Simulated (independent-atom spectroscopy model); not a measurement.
Model calculation of the angle-resolved photoelectron peak ratio of a uniform film on a substrate, with effective attenuation lengths from TPP-2M inelastic mean free paths (nominal band gaps) corrected for elastic scattering by the single-scattering albedo, Dirac-Hartree-Slater cross sections, magic-angle geometry in the dipole approximation. Angles are from the surface normal. Film Nb (7.91 g/cm³) on Al₂O₃ (3.95 g/cm³), photon energy 1486.7 eV, peaks Nb 3p3/2 (film) and O 1s (substrate).

Attenuation lengths: 1.64 nm for the film peak in the film, 1.43 nm for the substrate peak in the film and 2.06 nm in the substrate.

Question: The model is R = R∞·[1 − exp(−d/(L_f cos θ))]/exp(−d/(L_s cos θ)), with L_f and L_s the lengths of the film and substrate peaks in the film, and R∞ = 1.119 the ratio of the two bulk signals. How thick is the film?

```
emission angle (°)  film/substrate ratio
                 0                 0.900
                10                 0.919
                20                 0.982
                30                  1.10
                40                  1.32
                45                  1.50
                50                  1.74
                55                  2.10
```

Answer: d = 0.91 nm. At normal emission 1 − exp(−d/L_f) = 0.425 and exp(−d/L_s) = 0.529, which gives R ≈ 0.900.
